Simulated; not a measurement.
Geometry optimisation: input, command and trajectory.

```yaml
crystal:
  lattice:
    - [-1.8017830814, 3.1207798411, -4.7706151023]
    - [3.6035661627, 0.0, -4.7706151023]
    - [-1.8017830813, -3.1207798411, -4.7706151023]
  atoms:
    - { symbol: Pt, position: [0.6666666667, 0.6666666667, 0.6666666667] }
    - { symbol: Pt, position: [0.3333333333, 0.3333333333, 0.3333333333] }
    - { symbol: Pt, position: [0.0, 0.0, 0.0] }
    - { symbol: S, position: [0.417747558, 0.7510808913, 0.0844142246] }
    - { symbol: S, position: [0.0844142246, 0.417747558, 0.7510808913] }
    - { symbol: S, position: [0.7510808913, 0.0844142246, 0.417747558] }
    - { symbol: Se, position: [0.9155857754, 0.582252442, 0.2489191087] }
    - { symbol: S, position: [0.582252442, 0.2489191087, 0.9155857754] }
    - { symbol: S, position: [0.2489191087, 0.9155857754, 0.582252442] }
basis:
  ecutwfc: 420
kpoints:
  mp_grid: { grid: [6, 6, 6] }
hamiltonian:
  xc: pbesol
scf:
  occupations: { method: gaussian, width: 0.1 }
output:
  forces: true
  stress: true
  eigenvalues: true
  write_density: true
  write_potential: true
  elf: true
  volumetric_format: npy
relax:
  adjacent_minimum: "off"
  f_tol: 0.015
  max_steps: 60
  cell: { stress_tol: 0.15 }
```

```bash
dft run input.yaml --threads 2 --pin off --max-ram 5120MiB --backend cpu --events-out ev --progress --plain --runs-dir out
```

These are results of DFT PBEsol, scalar-relativistic, plane waves, PAW, not measurements.

Of 5 frames 4 are shown, positions in Å and forces in eV/Å; the SCF threshold varies from step to step. Steps run on the plane waves of an earlier cell, with a Pulay correction in the pressure. The basis is chosen afresh for the last frame, the zero of the energies, and at times for earlier ones too; energy and pressure step there, also at an unchanged geometry.

```xyz
9
Lattice="-1.8018 3.1208 -4.7706 3.6036 0.0000 -4.7706 -1.8018 -3.1208 -4.7706" Properties=species:S:1:pos:R:3:forces:R:3 pbc="T T T" step=1 free_energy_over_end_meV_per_atom=14.27 pressure_GPa=0.44
Pt    0.0000    0.0000   -9.5412   -0.0021   -0.8438   -0.4635
Pt    0.0000    0.0000   -4.7706   -0.7297    0.4237   -0.4635
Pt    0.0000    0.0000    0.0000    0.7318    0.4200   -0.4635
S     1.8018    1.0403   -5.9787    0.0174   -0.1661    0.1790
S     0.0000   -2.0805   -5.9787    0.1351    0.0982    0.1790
S    -1.8018    1.0403   -5.9787   -0.1526    0.0680    0.1790
Se    0.0000    2.0805   -8.3331    0.0000    0.0000    1.3967
S    -1.8018   -1.0403   -8.3331    0.0000    0.0000   -0.2471
S     1.8018   -1.0403   -8.3331    0.0000    0.0000   -0.2960
9
Lattice="-1.8028 3.1225 -4.7759 3.6056 0.0000 -4.7759 -1.8028 -3.1225 -4.7759" Properties=species:S:1:pos:R:3:forces:R:3 pbc="T T T" step=2 free_energy_over_end_meV_per_atom=0.76 pressure_GPa=-0.53
Pt   -0.0038   -0.0325   -9.5697    0.0362    0.1037    0.0961
Pt   -0.0262    0.0196   -4.7938    0.0717   -0.0832    0.0961
Pt    0.0300    0.0129   -0.0179   -0.1079   -0.0205    0.0961
S     1.8077    1.0012   -5.9795   -0.0225    0.1261    0.0205
S     0.0319   -2.0576   -5.9795   -0.0980   -0.0826    0.0205
S    -1.8396    1.0564   -5.9795    0.1205   -0.0436    0.0205
Se    0.0000    2.0817   -8.2448    0.0000    0.0000   -0.0687
S    -1.8028   -1.0408   -8.3661    0.0000    0.0000   -0.1550
S     1.8028   -1.0408   -8.3802    0.0000    0.0000   -0.1259
9
Lattice="-1.7995 3.1169 -4.7881 3.5991 0.0000 -4.7881 -1.7995 -3.1169 -4.7881" Properties=species:S:1:pos:R:3:forces:R:3 pbc="T T T" step=3 free_energy_over_end_meV_per_atom=0.28 pressure_GPa=0.15
Pt   -0.0003   -0.0198   -9.5919   -0.0236   -0.0812    0.0290
Pt   -0.0170    0.0102   -4.8038   -0.0585    0.0611    0.0290
Pt    0.0173    0.0097   -0.0158    0.0822    0.0201    0.0290
S     1.8009    1.0166   -5.9911    0.0151   -0.0335   -0.0036
S     0.0187   -2.0655   -5.9911    0.0214    0.0299   -0.0036
S    -1.8196    1.0489   -5.9911   -0.0366    0.0036   -0.0036
Se    0.0000    2.0779   -8.2508    0.0000    0.0000   -0.1336
S    -1.7995   -1.0390   -8.4076    0.0000    0.0000    0.0363
S     1.7995   -1.0390   -8.4133    0.0000    0.0000    0.0210
9
Lattice="-1.8007 3.1189 -4.7973 3.6014 0.0000 -4.7973 -1.8007 -3.1189 -4.7973" Properties=species:S:1:pos:R:3:forces:R:3 pbc="T T T" step=5 free_energy_over_end_meV_per_atom=0.00 pressure_GPa=0.02
Pt   -0.0015   -0.0250   -9.6093   -0.0017   -0.0030    0.0049
Pt   -0.0210    0.0138   -4.8120   -0.0018    0.0030    0.0049
Pt    0.0224    0.0113   -0.0148    0.0035    0.0000    0.0049
S     1.8031    1.0133   -5.9992    0.0016   -0.0017   -0.0015
S     0.0216   -2.0640   -5.9992    0.0007    0.0022   -0.0015
S    -1.8247    1.0507   -5.9992   -0.0023   -0.0005   -0.0015
Se    0.0000    2.0793   -8.2837    0.0000    0.0000   -0.0079
S    -1.8007   -1.0396   -8.4209    0.0000    0.0000   -0.0004
S     1.8007   -1.0396   -8.4290    0.0000    0.0000   -0.0018
```

Time: 43 s on 2 threads of AMD EPYC 9R45 96-Core Processor (Zen 5), with other jobs on the host, peak memory 0.71 GiB.

Spin–orbit coupling is left out, which can shift energies with elements as heavy as these.